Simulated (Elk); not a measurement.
# LuCd with the speed of light scaled

```yaml
crystal:
  lattice:
    - [3.64099, 0.00000, 0.00000]
    - [0.00000, 3.64099, 0.00000]
    - [0.00000, 0.00000, 3.64099]
  atoms:
    - { symbol: Lu, position: [0.50000, 0.50000, 0.50000] }
    - { symbol: Cd, position: [0.00000, 0.00000, 0.00000] }
```

The cell is Materials Project entry mp-2217, used as a structure alone.

Computed with Elk 11.2.3 (with local patches); functional PBEsol, with spin–orbit coupling. Settings: a Γ-centred 9×9×9 k mesh, Fermi–Dirac smearing of 0.054 eV, R·Kmax = 7.5, lmax = 8, sphere radii Lu 2.93, Cd 2.72 bohr, no spin polarisation. Methods: all-electron APW+lo with Dirac cores.

Elk adds spin–orbit coupling in a second variation, which leaves splittings of heavy p states low (gaps of thallium halides came out 0.2 eV above those of Dirac's equation). Elk's basis wasn't converged run by run.

The speed of light is multiplied by the factor in the first column at a fixed cell: 100 is the non-relativistic limit, and factors under 1 make relativity stronger than in nature. Core levels are depths below the Fermi level (valence top where gapped).

| c/c0 | Lu 4s (eV) | Lu 4p splitting (eV) | sphere electrons − Z, Lu |
| --- | --- | --- | --- |
| 1 | 480.2 | 54.29 | -1.604 |
| 1.15 | 459.4 | 38.84 | ? |
| 1.5 | 435.5 | 21.34 | ? |
| 5 | ? | 1.77 | -1.560 |
| 100 | 405.6 | 0.00 | -1.557 |

Question: Give the missing entry: row "1.5", column "sphere electrons − Z, Lu".

Answer: -1.585.

Question: What belongs in the row "1.15", column "sphere electrons − Z, Lu"?

Answer: -1.598.

Question: Fill in "Lu 4s (eV)" for the row "5".

Answer: 408.1.

Question: How does the Lu 4p splitting scale with c?

Answer: From c/c0 = 1 to 5 it falls from 54.29 to 1.77 eV, a power of c^-2.13. First-order theory gives c^−2; the excess comes from higher orders in (Z/c)², which pull the p1/2 state in.

Time and hardware: 5 timed runs behind this (inputs of 2 atoms) took 69 to 77 s of wall time each (median 73 s), on one thread of Arm Neoverse V2. Launch command: `OMP_NUM_THREADS=1 elk`. The hosts were shared, so the times are rough.
